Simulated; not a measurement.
BiGaSe3:
```
CELL_PARAMETERS angstrom
      4.06292     0.00000     0.00000
     -2.03146     3.51859     0.00000
      0.00000     0.00000    40.00000
ATOMIC_POSITIONS crystal
  Se 0.66667 0.33333 0.41326
  Ga 0.00000 0.00000 0.43943
  Se 0.00000 0.00000 0.49823
  Bi 0.33333 0.66667 0.54589
  Se 0.66667 0.33333 0.58674
```
The layer is periodic in x and y and isolated along z.

Relaxed with PBE. Special points in fractions of this cell's reciprocal vectors: Γ (0.000, 0.000, 0.000); M (0.500, 0.000, 0.000); K (0.333, 0.333, 0.000).

Question: List the band energies nearest the valence-band maximum at these points for PBE in a plane-wave PAW code.

Answer: In eV from the valence-band maximum; about four levels below and three above (degenerate sets whole), none deeper than 8.9 eV; points with the same levels are listed once.

| k | below | above |
|---|---|---|
| Γ | -0.95 -0.95 -0.58 -0.32 -0.32 | 0.26 1.80 2.79 2.79 |
| M | -2.23 -1.74 -0.86 -0.59 | 1.10 2.23 3.05 |
| K | -2.25 -2.23 -0.98 -0.33 | 1.72 3.28 3.59 |

Space group P3m1 (polar In2Se3 (zinc-blende-like, planes Se-Ga-Se-Bi-Se)-type). The layer was typed in or built on a layer type; whether it exists free-standing was not checked. The PBE relaxation kept the symmetry of its start; its stability against distortions is not shown here. Scalar-relativistic: spin–orbit coupling is off unless named, which matters more the heavier the elements.

Potentials: the later of the program's two PAW sets.
